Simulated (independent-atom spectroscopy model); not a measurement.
**Simulated characterisation of SrLa₂S₄**

Density 4.795 g/cm³ (from a DFT-relaxed cell); formula mass 494 g/mol; mass fractions Sr 17.7 %, La 56.3 %, S 26.0 %.

**Photon attenuation.** Calculated by the mixture rule from the Elam, Ravel and Sieber tables (narrow beam).

| hν (keV) | μ/ρ (cm²/g) | half-value layer (mm) | photo (%) | coherent (%) | incoherent (%) |
| --- | --- | --- | --- | --- | --- |
| 2.44 | 1369 | 0.00106 | 99.6 | 0.4 | 0.0 |
| 15 | 45.60 | 0.0317 | 96.7 | 3.1 | 0.2 |
| 17.48 | 43.71 | 0.0331 | 97.0 | 2.7 | 0.2 |
| 59.54 | 5.836 | 0.248 | 94.5 | 3.5 | 2.1 |
| 82.6 | 2.465 | 0.586 | 90.4 | 4.7 | 4.9 |
| 122.1 | 0.9129 | 1.58 | 81.0 | 6.4 | 12.6 |
| 140.5 | 0.6535 | 2.21 | 75.9 | 6.9 | 17.1 |
| 150 | 0.5626 | 2.57 | 73.2 | 7.2 | 19.6 |
| 212 | 0.2769 | 5.22 | 55.7 | 7.7 | 36.6 |
| 511 | 0.09329 | 15.5 | 15.6 | 4.3 | 80.2 |

**Photoelectron survey.** Peak areas are calculated for a homogeneous solid (computed cross sections, dipole angular factors, TPP-2M paths, tabulated binding energies of the elements, no chemical shifts). The TPP-2M gap parameter is set to 0, which shortens the paths if the solid is an insulator. At this photon energy non-dipole terms are ignored and TPP-2M is extrapolated. Listed are full shells bound by more than 14 eV, with kinetic energy above 150 eV and area above 1 % of the strongest (a doublet is listed only if both partners pass the cuts on binding and kinetic energy, and then whole if its stronger partner passes 1 %); Auger lines and the 2s levels of N, O and F are left out, and shallow levels are bands in real solids.

Conditions: photon energy 5414.7 eV, 45° between source and analyser.

```tsv
binding energy (eV)	assignment	relative intensity
16.8	La 5p3/2	2.6
19.3	La 5p1/2	1.5
34.3	La 5s	1.7
102.5	La 4d5/2	8.7
105.3	La 4d3/2	6.2
134.2	Sr 3d5/2	1.5
136.0	Sr 3d3/2	1.0
162.5	S 2p3/2	2.8
163.6	S 2p1/2	1.4
196.0	La 4p3/2	16.5
205.8	La 4p1/2	9.3
230.9	S 2s	10.1
270.0	Sr 3p3/2	7.8
274.7	La 4s	8.9
280.3	Sr 3p1/2	4.3
358.7	Sr 3s	6.1
836.0	La 3d5/2	42.8
853.0	La 3d3/2	30.5
1128.0	La 3p3/2	67.7
1209.0	La 3p1/2	37.3
1362.0	La 3s	30.6
1940.0	Sr 2p3/2	41.0
2007.0	Sr 2p1/2	22.3
2216.0	Sr 2s	23.9
2472.0	S 1s	100.0
```
